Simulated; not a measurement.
The relaxed structure here is a generated cell of Mg2Ge: the first start was made by placing the elements on the sites of a structure type, and the end was not matched to a known phase here, so it may be hypothetical.

The end point of a relaxation of Mg₂Ge. Space group P4/nmm (No. 129). Calculation: PBEsol (plane waves to 420 eV, PAW, scalar-relativistic).

```xyz
6
Lattice="4.1793 0.0000 0.0000 0.0000 4.1793 0.0000 0.0000 0.0000 6.9594" Properties=species:S:1:pos:R:3 pbc="T T T"
Mg     0.0000     0.0000     0.0000
Mg     2.0896     2.0896     0.0000
Mg     2.0896     0.0000     2.4870
Mg     0.0000     2.0896     4.4723
Ge     2.0896     0.0000     5.1716
Ge     0.0000     2.0896     1.7878
```

```yaml
volume_per_atom: 20.26 Å³
band_gap: zero (metallic)
Density of states at the Fermi level: about 0.21 states/eV/atom (0.05 eV Fermi–Dirac broadening, 11×11×7 k-mesh)
shortest_distances: Ge–Mg 2.68 Å; Mg–Mg 2.96 Å
k-mesh: 11×11×7
```

Band energies at high-symmetry points (eV from the Fermi level; labels of this space group; no spin-orbit coupling), from −5 eV up to 2.8 eV:

```tsv
point	energies
Γ	-1.36 -1.36 -0.52 -0.17 0.28 0.28 0.62 1.95
X	-4.43 -4.43 -3.11 -3.11 0.08 0.08 2.48 2.48
M	-4.17 -4.17 -2.24 -2.24 -2.24 -2.24 -1.16 -1.16 0.58 0.58
Z	-3.28 -3.00 -0.94 -0.94 -0.54 -0.54 0.08 1.30 2.60 2.67
R	-1.19 -1.19 0.14 0.14 0.67 0.67
A	-3.69 -3.69 -3.25 -3.25 -3.03 -3.03 0.82 0.82
```

No spin polarisation in the result.

The run could not lose the symmetry of its start, so the end can be a saddle point.
